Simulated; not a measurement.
A starting guess for ScPtN2:

```yaml
crystal:
  lattice:
    - [1.58741, 0.91649, 6.67590]
    - [-1.58741, 0.91649, 6.67590]
    - [0.00000, -1.83298, 6.67590]
  atoms:
    - { symbol: Sc, position: [0.50000, 0.50000, 0.50000] }
    - { symbol: Pt, position: [0.00000, 0.00000, 0.00000] }
    - { symbol: N, position: [0.88776, 0.88776, 0.88776] }
    - { symbol: N, position: [0.11224, 0.11224, 0.11224] }
```

What pressure and largest force component does DFT-PBE with PAW potentials find here?

-11.1 GPa and 3.36 eV/Å.

Cell and atoms are relaxed under the start's symmetry. What changes?

The volume shrinks by 5.3 % and the energy changes by -411 meV/atom; space group R-3m. Structure at the end of this first relaxation, on a coarse k-mesh:
```yaml
crystal:
  lattice:
    - [1.63064, 0.94145, 5.99155]
    - [-1.63064, 0.94145, 5.99155]
    - [0.00000, -1.88290, 5.99155]
  atoms:
    - { symbol: Sc, position: [0.50000, 0.50000, 0.50000] }
    - { symbol: Pt, position: [0.00000, 0.00000, 0.00000] }
    - { symbol: N, position: [0.89515, 0.89515, 0.89515] }
    - { symbol: N, position: [0.10485, 0.10485, 0.10485] }
```

The start of the workflow was typed in or built on a structure type; neither database checked (COD, Materials Project) lists it. Whether it is the stable phase at ambient conditions was not checked. Symmetry was held in the PBE relaxation; its stability against distortions is not shown here. No spin polarisation was allowed. Scalar-relativistic: spin–orbit coupling is off unless named, which matters more the heavier the elements.

Potentials: the later of the program's two PAW sets.
